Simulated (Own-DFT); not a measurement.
# One trend across several semiconductors

No measurement is shown. These are fixed-geometry runs of a retired plane-wave code named Own-DFT, which no person has reviewed; spin and spin-orbit coupling are neglected.

Known weak points (not all hold for every row): forces on such cells moved up to 12 meV/angstrom on a denser k mesh; forces not confirmed at this smearing and k mesh; forces on such cells passed a denser k mesh, each cell not checked; stress not checked against mesh or cutoff.

All runs are PBE with PseudoDojo norm-conserving files; cutoff and k mesh are each material's own. Every cell starts from measured lattice constants and was given uniform random strains and small random moves of its atoms. Each triple is the change of volume in per cent, the rms move u in Å and the pressure in GPa.

- 2H SiC (C36Si36), 10.36 Å³/atom unstrained: (-1.52, 0.050, 8.80); (-1.42, 0.050, 8.86); (-0.93, 0.047, 7.41); (-0.30, 0.049, 6.78); (0.91, 0.051, 3.55); (2.42, 0.047, -0.28); (2.62, 0.050, 0.04)
- wurtzite GaN (Ga36N36), 11.42 Å³/atom unstrained: (-3.27, 0.053, 14.96); (-0.59, 0.051, 8.54); (-0.30, 0.049, 7.76); (0.27, 0.050, 6.69); (0.59, 0.052, 6.30); (1.04, 0.050, 5.26); (1.78, 0.052, 3.92)
- zincblende GaP (Ga32P32), 20.24 Å³/atom unstrained: withheld
- zincblende GaAs (As32Ga32), 22.58 Å³/atom unstrained: (-3.27, 0.052, 7.02); (-2.83, 0.050, 6.42); (-1.96, 0.046, 5.57); (-1.83, 0.051, 5.66); (-0.54, 0.047, 4.52); (0.53, 0.047, 3.76); (1.42, 0.053, 3.07)
- zincblende InP (In32P32), 25.27 Å³/atom unstrained: (-2.98, 0.054, 6.04); (-2.81, 0.052, 6.04); (-2.42, 0.050, 5.84); (-0.98, 0.048, 4.69); (-0.76, 0.053, 4.17); (1.47, 0.049, 2.53); (3.39, 0.054, 1.42)
- grey tin (Sn64), 34.15 Å³/atom unstrained: (-2.37, 0.053, 5.10); (-2.19, 0.053, 4.95); (-1.59, 0.051, 4.70); (-0.70, 0.052, 4.11); (-0.25, 0.052, 3.94); (0.85, 0.054, 3.28); (1.82, 0.052, 2.77)

## Worked fit

Fit a line to each set against the fractional change of volume; B is minus its slope, and u is nearly the same within a set. To take it to zero pressure, assume that B rises by 4 GPa for each GPa: B0 = B - 4 x (mean pressure). The bond length of an ideal tetrahedral crystal with the unstrained volume v is d = (√3/4)(8 v)^(1/3). Cohen's empirical rule reads B0 = (1971 - 220 L) d^(-3.5) GPa, with L = 0 for group IV crystals and SiC and 1 for III-V compounds.

```
material,L,d (Å),B (GPa),mean P (GPa),B0 (GPa),rule (GPa)
2H SiC (C36Si36),0,1.888,224 ± 9,5.0,204 ± 9,213
wurtzite GaN (Ga36N36),1,1.950,220 ± 8,7.6,189 ± 8,169
zincblende GaP (Ga32P32),1,2.360,?,?,?,87
zincblende GaAs (As32Ga32),1,2.448,82 ± 3,5.1,61 ± 3,76
zincblende InP (In32P32),1,2.541,76 ± 3,4.4,59 ± 3,67
grey tin (Sn64),0,2.810,55 ± 1,4.1,39 ± 1,53
```

A line through ln[B0/(1971 - 220 L)] against ln d has a slope of -4.3 ± 0.3 and a scatter of 9 %. Against the rule, B0 stands at 96 % for 2H SiC, 112 % for wurtzite GaN, 80 % for zincblende GaAs, 88 % for zincblende InP, 73 % for grey tin. PBE tends to make silicon and heavier crystals too soft, and the rule itself is only a guide.

## Check

Asked: what B0 does the fitted trend give for zincblende GaP (Ga32P32)?

The straight line predicts 75 GPa. Its own runs give B = 98 ± 7 GPa at a mean pressure of 3.5 GPa, so B0 = 84 GPa.
